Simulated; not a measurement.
Ti2N:
```cif
data_N2Ti4
_chemical_formula_sum 'Ti4 N2'
_space_group_name_H-M_alt 'P42/mnm'
_space_group_IT_number 136
_space_group_name_Hall '-P 4n 2n'
_cell_length_a 4.90221
_cell_length_b 4.90221
_cell_length_c 3.00341
_cell_angle_alpha 90.000
_cell_angle_beta 90.000
_cell_angle_gamma 90.000
loop_
_atom_site_label
_atom_site_type_symbol
_atom_site_symmetry_multiplicity
_atom_site_Wyckoff_symbol
_atom_site_fract_x
_atom_site_fract_y
_atom_site_fract_z
_atom_site_occupancy
Ti1 Ti 4 f 0.29714 0.29714 0.00000 1
N1 N 2 a 0.00000 0.00000 0.00000 1
```

Relaxed at zero pressure with DFT-PBEsol with PAW potentials.

### Question
The volume is lowered by 6 % and shape and atoms relax at that volume. What pressure results, and how do the axes share the change?

### Answer
15.5 GPa; a -2.1 %, b -2.1 %, c -1.9 %; the energy rises by 33 meV/atom.

### Question
Give the new structure.

### Answer

Space group P4₂/mnm (No. 136); a = 4.799 Å, b = 4.799 Å, c = 2.946 Å, α = 90.00°, β = 90.00°, γ = 90.00°

| atom | site | symmetry | x | y | z |
|---|---|---|---|---|---|
| Ti | 4f | m.2m | 0.2961 | 0.2961 | 0.0000 |
| N | 2a | m.mm | 0.0000 | 0.0000 | 0.0000 |

The phase is kept; no other phase was compared at this pressure.

Space group P4_2/mnm (anti-rutile). The workflow started from a Materials Project entry (that database holds measured and hypothetical structures alike); the Crystallography Open Database files this formula in space group No. 136, but the cells were not matched. Its standing as an ambient phase is unchecked. The cell was relaxed with PBEsol under the symmetry of its start; of distortions, only those at the zone centre were tested. The run is not spin-polarised.

Potentials: the later of the program's two PAW sets.
